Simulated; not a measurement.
The elements of this relaxed trial crystal are hidden behind letters.

```
lattice vectors (Å)
   3.4257    1.9778    2.7943
  -3.4257    1.9778    2.7943
   0.0000   -3.9556    2.7943
fractional positions
X 0.9671 0.4710 0.9671
X 0.9671 0.9671 0.4710
X 0.4710 0.9671 0.9671
Z 0.4574 0.4574 0.4574
```

The calculation used DFT PBE, scalar-relativistic, plane waves, PAW. Cutoff 420 eV, Γ-centred 6×6×6 mesh (4-atom cell), Gaussian smearing of 0.10 eV, no spin polarisation.

| Property | Result |
| --- | --- |
| Space group | R3m (No. 160) |
| Conventional cell | a = 6.851 Å, c = 8.383 Å |
| Volume per atom | 28.40 Å³ |
| Density | 6.82 g/cm³ |
| Formation energy | +0.02 eV/atom |
| Gap on the 6×6×6 mesh of the 4-atom cell | 0 eV (a metal) |

Energies are uncorrected and count from the elements' standard states at the same level.

**Question.** X is a p-block element of period 5 and Z is a p-block element of period 5. Which elements are they?

**Answer.** X = In, Z = Sb, so the formula is In3Sb. Density times volume gives a mean mass of 6.82 × 28.40/1.6605 = 116.6 u per atom, and this set has 116.6 u. Among the elements that the hints allow, noble gases aside, only these give it. Around In lie 4 Sb at 3.36–3.49 Å and 8 In at 3.40–3.45 Å; around Sb lie 12 In at 3.36–3.49 Å.

These runs have no spin–orbit coupling, which can matter for Sb. A later test with randomly moved atoms ended 3 meV/atom higher, in Amm2 at a loose tolerance, which is no clear verdict on its stability.

Of two of the runs behind this (PBE cell relaxation; inputs of 4 atoms), the shorter needed 37 s of wall time and the longer 62 s, on one thread of Arm Neoverse V2. Launch command: `dft run input.yaml --threads 1 --pin off --max-ram 2560MiB --backend cpu --events-out ev --progress --plain --runs-dir out`. The hosts were shared with other jobs. The program was a development build.
